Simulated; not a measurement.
SnS:
```
SnS
1.0
   11.34424     0.00000     0.00000
    0.00000     3.95528     0.00000
    0.00000     0.00000     4.55348
Sn S
4 4
Cartesian
  7.04331   0.98882   1.65874
  4.30092   2.96646   2.89475
  9.97304   2.96646   3.93548
  1.37120   0.98882   0.61800
  3.94805   0.98882   0.05632
  7.39619   2.96646   4.49716
  1.72407   2.96646   2.33306
  9.62017   0.98882   2.22042
```

Relaxed with r²SCAN. Special points in fractions of this cell's reciprocal vectors: Γ (0.000, 0.000, 0.000); X (0.500, 0.000, 0.000); S (0.500, 0.500, 0.000); Y (0.000, 0.500, 0.000); Z (0.000, 0.000, 0.500); U (0.500, 0.000, 0.500); R (0.500, 0.500, 0.500); T (0.000, 0.500, 0.500).

Problem. List the band energies nearest the valence-band maximum at these points for DFT-r²SCAN with PAW potentials.

Solution. In eV from the valence-band maximum; about four levels below and three above (degenerate sets whole), none deeper than 8.9 eV; points with the same levels are listed once.

```
k                    below                above
-  -----------------------  -------------------
Γ  -1.94 -0.98 -0.92 -0.32       1.44 2.97 3.13
X  -2.11 -2.11 -0.55 -0.55  2.75 2.75 2.93 2.93
S  -1.26 -1.26 -1.26 -1.26  1.93 1.93 1.93 1.93
Y  -1.22 -1.22 -1.03 -1.03  1.68 1.68 1.79 1.79
Z  -1.04 -1.04 -0.04 -0.04  1.89 1.89 2.38 2.38
U  -0.90 -0.90 -0.04 -0.04  1.91 1.91 2.37 2.37
R  -1.54 -1.54 -1.54 -1.54  2.98 2.98 2.98 2.98
T  -2.21 -2.21 -1.32 -1.32  3.10 3.10 3.17 3.17
```

Space group Pnma. The r²SCAN relaxation kept the symmetry of its start. A crystal of weakly bound layers computed without a dispersion correction: the cell and the soft elastic constants depend strongly on that. Scalar-relativistic: spin–orbit coupling is off unless named, which matters more the heavier the elements.

Potentials: the later of the program's two PAW sets.
